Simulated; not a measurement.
In plane-wave PAW PBE, ZrO$_{2}$ in the monoclinic phase (P2_1/c; Zr on 4e, O on 4e, O on 4e) relaxes to a = 5.189 Å, b = 5.242 Å, c = 5.379 Å, β = 99.7°. Its formation energy from the elements is -3.40 eV/atom, with no fitted shifts.

The Kohn–Sham gap is 3.66 eV (indirect). Gap from PBE with spin–orbit coupling: 3.66 eV.

The cell was relaxed with PBE under the symmetry of its start. The run is not spin-polarised. The references are the lowest solids computed at this level, not always the standard phases (solids in place of the gases). Spin–orbit coupling is left out wherever it is not named.

Potentials: the earlier of the program's two PAW sets.
